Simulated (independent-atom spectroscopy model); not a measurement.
**Electron backscattering and penetration of NdH₂**

Material: NdH₂, density 5.957 g/cm³ (from a cell in the Crystallography Open Database). Simulated by single-scattering Monte Carlo in a thick homogeneous target (6000 tracks per energy, so values carry statistical noise): Dirac partial-wave elastic cross sections of free atoms and continuous slowing down by the Joy-Luo formula, without straggling or secondary electrons. Tracks are followed down to 3 % of the beam energy or 100 eV, whichever is larger.

Beam tilt 30° from the normal.

| beam (keV) | backscatter coefficient | mean exit energy / beam energy | depth holding 99 % of tracks (nm) | median deposition depth (nm) | radius holding 90 % of exits (nm) |
| --- | --- | --- | --- | --- | --- |
| 2 | 0.42 | 0.73 | 53 | 14 | 25 |
| 20 | 0.45 | 0.76 | 1600 | 440 | 860 |
| 25 | 0.47 | 0.76 | 2200 | 620 | 1200 |

Run: 1.9 s of CPU time on 1 thread of Intel(R) Xeon(R) Processor @ 2.60GHz (shared host), peak memory 0.87 GiB.
